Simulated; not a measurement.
Cr$_{2}$C:
```xyz
3
Lattice="3.1014 0.0000 0.0000 -1.5507 2.6859 0.0000 0.0000 0.0000 31.0000" Properties=species:S:1:pos:R:3 pbc="T T F"
Cr     1.5507     0.8953    14.4253
C      0.0000     0.0000    15.5000
Cr     0.0000     1.7906    16.5747
```
The run is spin-polarised; directions of the spins, atom by atom: ↑ ↓ ↑.
Free-standing layer in the xy plane with vacuum along z and no interaction between images.

Relaxed with r²SCAN+D4. Special points in fractions of this cell's reciprocal vectors: Γ (0.000, 0.000, 0.000); M (0.500, 0.000, 0.000); K (0.333, 0.333, 0.000).

Task: List the band energies nearest the Fermi level at these points for DFT-r²SCAN+D4 with PAW potentials.

Result: In eV from the Fermi level; about four levels below and three above (degenerate sets whole), none deeper than 8.9 eV; … stands for higher levels left out; points with the same levels are listed once.

| k | below | above |
|---|---|---|
| Γ ↑ | -1.15 -1.15 -0.76 -0.76 | 2.56 3.64 … |
| M ↑ | -0.95 -0.91 -0.66 -0.55 | 1.11 2.92 3.16 |
| K ↑ | -2.39 -2.39 -1.25 -1.11 -1.11 | 0.20 0.20 1.01 |
| Γ ↓ | -5.35 -2.81 -2.81 | 0.63 1.38 1.95 1.95 |
| M ↓ | -5.57 -3.35 -2.98 -0.05 | 1.75 1.91 3.37 |
| K ↓ | -4.58 -4.58 -3.22 | 1.30 1.30 1.49 |

Space group P-3m1 (1T M2X-type). The layer was typed in or built on a layer type; whether it exists free-standing was not checked. The r²SCAN+D4 relaxation kept the symmetry of its start; whether a distortion lowers the energy is not shown. Spin order of the final state: ferromagnetic among the Cr atoms, with a small opposite moment on C. It lies lower than two antiferromagnetic orders tried in doubled cells, but is not a proven ground state. The program gave a warning on the electronic state, which may not be the lowest.

Potentials: the later of the program's two PAW sets.
